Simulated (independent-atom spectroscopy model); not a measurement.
Li₂La₂Ge₃: X-ray fluorescence

Material: Li₂La₂Ge₃, density 5.609 g/cm³ (from a cell in the Crystallography Open Database). Simulated primary fluorescence of a thick homogeneous sample (Sherman equation, xraylib cascade cross sections); no secondary enhancement or detector response. Only a fixed set of main lines is modelled (Kα, Kβ; from Sc Lℓ, Lη, Lα, Lβ1-4,6,15, Lγ1-3; from Gd Mα and Mβ, which are rough), and Siegbahn partners within 80 eV are merged at their weighted mean. Lines under 1 keV or 0.3 % are left out.

Conditions: 22.163 keV photons, incidence 45°, take-off 45° from the surface.

```csv
energy (keV),assignment,relative intensity,depth (μm)
4.649,"La Lα1,2",3.7,3.9
5.042,La Lβ1,2.6,4.7
5.062,La Lβ4,0.68,4.8
5.143,La Lβ3,1.1,4.9
5.384,"La Lβ2,15",0.84,5.5
5.792,La Lγ1,0.32,3.4
9.876,"Ge Kα1,2",100.0,8.2
10.980,"Ge Kβ1,3",18.0,10
11.101,Ge Kβ2,0.40,11
```

The depth is the 1/e sampling depth of each line in this geometry.

No peak is listed for Li: its lines are not excited, lie outside the range or fall under the cut.
